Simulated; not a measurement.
SiC (4H polytype, P6_3mc) at seven volumes, plane-wave PAW r²SCAN, shape and atoms relaxed at each. One row is withheld.

| V (Å³/atom) | P (GPa) | gap on the k-mesh (eV) |
|---|---|---|
| 9.402 | 25.73 | 2.64 |
| 9.712 | 15.87 | 2.63 |
| 10.022 | 7.36 | 2.61 |
| 10.332 | 0.00 | 2.60 |
| 10.642 | -6.35 | 2.58 |
| 10.952 | -11.84 | 2.57 |
| 11.261 | ? | ? |

Question: Fit the shown pressures and predict the withheld one.

Answer: P = (3/2)B₀(x^(7/2) − x^(5/2))[1 + (3/4)(B′ − 4)(x − 1)] with x = (V₀/V)^(2/3). Least squares on the six rows gives V₀ = 10.332 Å³/atom, B₀ = 227 GPa, B′ = 3.85. At V = 11.261, x = 0.9442 and P = -16.56 GPa. The run itself gave -16.57 GPa.

Question: Do the same for the gap.

Answer: A parabola in y = ln(V/V₀) gives E_g = 2.60 + (-0.5)y + (0)y² eV; at y = 0.0861 that is 2.55 eV. The run gave 2.55 eV.

The r²SCAN relaxation kept the symmetry of its start; phonons on a q-mesh show no instability.

Potentials: the later of the program's two PAW sets.
